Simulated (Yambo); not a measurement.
Material: Ca3PN (anti-perovskite, space group Pm-3m, No. 221); a = b = c = 4.7117 Å, α = β = γ = 90.00° (5 atoms in the cell). The geometry is that of Materials Project entry mp-11824, symmetrised and not relaxed again.

With PBEsol (Quantum ESPRESSO, PseudoDojo norm-conserving, 84 Ry, scalar-relativistic), the gap between the mesh's edge points (Γ → Γ) is 0.760 eV.

What does a G0W0 run in Yambo give for it (4×4×4 Γ-centred k mesh, 152 bands and a 7 Ry block in the screening, 152 bands in G with the Bruneval-Gonze terminator, plasmon pole fitted at 27.2 eV)?

The correction is 0.892 eV, giving 1.653 eV, 2.2 times the PBEsol value.  Convergence of the G0W0 settings was not tested. The cell is held in this high symmetry; tilts and polar distortions were not searched.
